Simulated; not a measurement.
WC-type ThSb

Level of theory: DFT, PBEsol, scalar-relativistic, no spin polarisation; plane waves to 420 eV with PAW datasets, 8×8×8 k-mesh, Gaussian smearing of 0.05 eV; PAW files: the program's generated set soft_2.

```cif
data_structure
_symmetry_space_group_name_H-M 'P-6m2'
_symmetry_Int_Tables_number 187
_cell_length_a 4.1731
_cell_length_b 4.1731
_cell_length_c 4.1444
_cell_angle_alpha 90.000
_cell_angle_beta 90.000
_cell_angle_gamma 120.000
_cell_volume 62.50
loop_
_atom_site_label
_atom_site_type_symbol
_atom_site_symmetry_multiplicity
_atom_site_Wyckoff_symbol
_atom_site_fract_x
_atom_site_fract_y
_atom_site_fract_z
_atom_site_occupancy
Th1 Th 1 a 0.00000 0.00000 0.00000 1
Sb1 Sb 1 f 0.66667 0.33333 0.50000 1
```

The start was a prototype's sites filled with these elements. The Crystallography Open Database lists the compound in space group Fm-3m (rock salt), so this is a trial structure.

The cell above was scaled in volume, and shape and atoms were relaxed at each volume within its symmetry. Energies are counted from the cell above.

The cell is relaxed to zero pressure at this level.

```
V (Å³/atom)  ΔE (meV/atom)  P (GPa)
      30.00           12.4      3.3
      30.63            3.0      1.6
      31.25            0.0      0.0
      31.88            2.8     -1.4
      32.50           11.0     -2.7
```

(1) What do the points give for the equilibrium volume, the bulk modulus and its pressure derivative (third-order Birch–Murnaghan)?

Answer:

(1) V0 = 31.25 Å³/atom, B0 = 75 GPa, B0′ = 3.7.

B0·V0 = 75.1 GPa × 31.25 Å³ = 14.64 eV/atom sets the scale: near the minimum ΔE ≈ ½ B0 V0 x², with x = V/V0 − 1, and a pressure of 0.8 GPa squeezes the volume by about 1 %. At the ends of the curve: x = −4.0 % predicts 11.7 meV/atom and the run gives 12.4; x = +4.0 % predicts 11.7 meV/atom and the run gives 11.0. The lopsidedness is anharmonic: atoms resist being pushed together more than being pulled apart.

For elements this heavy, spin–orbit coupling would shift levels and gaps; it isn't included here. The cell is a metal with an odd number of electrons, and spin polarisation wasn't tried.

Wall time of the runs with 2 atoms in the input, where recorded: PBEsol fixed-volume relaxation (4 runs), 16 to 17 s each; PBEsol single point, 17 s. They ran on 4 threads (processor not recorded). Launch command: `dft run input.yaml --threads 4 --pin off --max-ram 4096MiB --backend cpu --events-out ev --progress --plain --runs-dir out`. This isn't a like-for-like benchmark. The program was a development build.
